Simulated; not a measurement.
How far is PAW off for TiRe?

```xyz
2
Lattice="3.1237 0.0000 0.0000 0.0000 3.1237 0.0000 0.0000 0.0000 3.0770" Properties=species:S:1:pos:R:3 pbc="T T T"
Ti    1.5619    1.5619    1.5385
Re    0.0000    0.0000    0.0000
```

Atoms are numbered in the order listed.

The cell is the one relaxed in the Materials Project (mp-2179), not relaxed further here; entries there can be hypothetical. The listed cell was then made from it by scaling, straining or moving an atom.

Spin polarisation is left out, and whether a magnetic state lies lower isn't shown here.

Spin–orbit coupling is left out, though it moves levels of the heavy atoms by tenths of an eV or more.

All numbers are computed: DFT, r2SCAN, PAW with the program's default frozen-core files, scalar-relativistic; DFT, r2SCAN, all-electron PAW with datasets made for the crystal, scalar-relativistic; DFT, r2SCAN, all-electron LAPW, scalar-relativistic.

For PAW: a Γ-centred 12×12×12 k mesh, Fermi–Dirac smearing of 0.05 eV, cutoff 500 eV, no spin polarisation; the PAW files were made with PBE, and the program remakes their frozen cores for this functional. The crystal-made all-electron datasets (AE datasets) take a cutoff of 280 eV at this cell. LAPW targets a basis error of 0.25 meV/atom. The runs share mesh, smearing and spin set-up. Plane-wave (PAW) pressures include the program's estimate of the Pulay term.

Stress and pressure are positive in compression.

The change that made this cell: z strained by -1 % at fixed volume.

Spin–orbit coupling is left out, which moves gradients at and beside heavy atoms by some per cent and at worst by a factor of two.

In a metal, gradients converge slowly with the k mesh: the values move by tens of per cent from one mesh to another, at times in sign, so only the comparison on one mesh counts.

```
                             quantity    PAW  AE datasets   LAPW
                       pressure (GPa)  -1.22        -1.25  -1.23
                      stress xx (GPa)  -2.23        -2.25  -2.23
                      stress zz (GPa)   0.79         0.75   0.78
field gradient Vzz at Re2 (10²¹ V/m²)  -1.70        -1.63      –
```

PAW's pressure differs from the LAPW value by about 0.01 GPa or less.

Cost: 3 timed runs behind this (inputs of 2 atoms) needed 21 s to 2 min of wall time each, on one thread (processor not recorded). The program was a development build.
